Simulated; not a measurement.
A starting guess for Pd:

```
CELL_PARAMETERS angstrom
      0.00000     1.94500     1.94500
      1.94500     0.00000     1.94500
      1.94500     1.94500     0.00000
ATOMIC_POSITIONS crystal
  Pd 0.00000 0.00000 0.00000
```

Task: What pressure does plane-wave PAW r²SCAN+D4 find here?

Result: 1.3 GPa.

Task: Cell and atoms are relaxed under the start's symmetry. What changes?

Result: The volume grows by 0.7 % and the energy changes by 0 meV/atom; space group Fm-3m. Structure at the end of this relaxation, on a 14×14×14 k-mesh:
```
CELL_PARAMETERS angstrom
      0.00000     1.94951     1.94951
      1.94951     0.00000     1.94951
      1.94951     1.94951     0.00000
ATOMIC_POSITIONS crystal
  Pd 0.00000 0.00000 0.00000
```

Symmetry was held in the r²SCAN+D4 relaxation. The run is not spin-polarised. The pairwise dispersion correction was not fitted to metals.

Potentials: the later of the program's two PAW sets.
